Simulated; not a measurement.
Given:

EuNbO3:
```cif
data_EuNbO3
_chemical_formula_sum 'Eu1 Nb1 O3'
_space_group_name_H-M_alt 'P 1'
_space_group_IT_number 1
_cell_length_a 4.00756
_cell_length_b 4.00756
_cell_length_c 4.00756
_cell_angle_alpha 90.000
_cell_angle_beta 90.000
_cell_angle_gamma 90.000
loop_
_space_group_symop_operation_xyz
  'x, y, z'
loop_
_atom_site_label
_atom_site_type_symbol
_atom_site_fract_x
_atom_site_fract_y
_atom_site_fract_z
_atom_site_occupancy
Eu1 Eu 0.50000 0.50000 0.50000 1
Nb1 Nb 0.00000 0.00000 0.00000 1
O1 O 0.50000 0.00000 0.00000 1
O2 O 0.00000 0.50000 0.00000 1
O3 O 0.00000 0.00000 0.50000 1
```
The run is spin-polarised.

This is the PBEsol-relaxed structure.

Task: All from plane-wave PAW PBEsol, unless another level is named. Estimate the Bader charges in the ferromagnetic state.

Result: Eu +1.59, Nb +2.34, O -1.31 e.

Space group Pm-3m (cubic perovskite). The workflow started from an entry of the Crystallography Open Database (COD, 500 K), which files this formula under 3 space groups. Whether it is the stable phase at ambient conditions was not checked. Symmetry was held in the PBEsol relaxation; whether a distortion lowers the energy is not shown. Spin order of the run: ferromagnetic. Of 4 collinear orders compared on coarser meshes, all lay very close in energy, but the ferromagnetic run there ended in a different solution, higher in energy. The comparison therefore does not settle the ground-state order. The 4f shell is in the valence, and the state reached may lie above the lowest one. No Hubbard U is applied. Spin–orbit coupling is left out wherever it is not named.

Potentials: the later of the program's two PAW sets.
